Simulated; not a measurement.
### Question
Each is relaxed and computed with r²SCAN in a plane-wave PAW code. Which is the only metal?
A. Lu2CCl2, R-3m (Lu on 6c, C on 3b, Cl on 6c)
B. Ho2CF2, P-3m1 (Ho on 2d, C on 1a, F on 2d)
C. Tb2C, R-3m (Tb on 6c, C on 3a)
D. Ba2NF, R-3m (Ba on 6c, N on 3b, F on 3a)

### Answer
C, Tb2C, R-3m (Tb on 6c, C on 3a). Tb2C: metal; Lu2CCl2: gap 1.22 eV (indirect); Ba2NF: gap 1.20 eV (direct); Ho2CF2: gap 1.27 eV (indirect). Caveat: open 4f shells can settle in a state that is not the lowest. Spin orders computed, not proven ground states: Tb2C, R-3m (Tb on 6c, C on 3a) ferromagnetic; Ho2CF2, P-3m1 (Ho on 2d, C on 1a, F on 2d) ferromagnetic. Standing as an ambient phase not checked: Tb2C, R-3m (Tb on 6c, C on 3a); Lu2CCl2, R-3m (Lu on 6c, C on 3b, Cl on 6c); Ba2NF, R-3m (Ba on 6c, N on 3b, F on 3a); Ho2CF2, P-3m1 (Ho on 2d, C on 1a, F on 2d). Weakly bound layers, chains or molecules computed without a dispersion correction, so cells and soft constants are ill determined: Lu2CCl2, R-3m (Lu on 6c, C on 3b, Cl on 6c). All cells were relaxed under the symmetry of their starts (and spin orders); stability against distortions was not tested throughout. No Hubbard U is applied. Scalar-relativistic: spin–orbit coupling is off unless named, which matters more the heavier the elements.

Potentials: the later of the program's two PAW sets.
